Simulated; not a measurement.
## A decomposition energy, worked out: SnTeSe

Method: DFT PBE, scalar-relativistic, plane waves, PAW. All cells share a 420 eV cutoff and Γ-centred k meshes spaced at most about 0.3 Å⁻¹ (about 0.25 or finer for metals, 2π included). No spin polarisation.

Energies over the elements count from the elements' standard structures at the same level, with no fitted energy shifts. The references include grey tin.

All energies are static (0 K, no zero-point motion). No dispersion correction is applied, so the spacing and binding between layers, chains or molecules are poorly described (SnSe Pnma). These runs have no spin–orbit coupling, which can matter for Te. The reference forms of Se and Te are held partly by dispersion forces, which this level lacks.

A trial structure of SnTeSe (reached from: HoZnSi type (P-6m2); relaxed: space group P-6m2 (No. 187), a = 5.027 Å, c = 3.669 Å) has a formation energy of 0.126 eV/atom. At its composition the lowest mixture among the elements and 9 reference phases computed alike (others may be missing) consists of these:

```
      phase   source  ΔE_f (eV/atom)
 Te (solid)  element           0.000
SnSe (Pnma)      COD          -0.439
```

Q: Write the balanced decomposition and find its energy per atom, per formula unit and per mole of formula units.

A: Balancing Sn, Te and Se gives SnTeSe → Te + SnSe. The left side holds 3 atoms, and the products take 1/3 (Te) and 2/3 (SnSe) of them. The mixture therefore lies at 1/3 × (0.000) + 2/3 × (-0.439) = -0.293 eV/atom. The reaction energy is -0.293 − (0.126) = -0.419 eV/atom. Times 3 atoms that is -1.257 eV per SnTeSe, and times 96.485 it is -121 kJ per mole of SnTeSe. Decomposition is downhill, so the trial structure is unstable against this mixture.
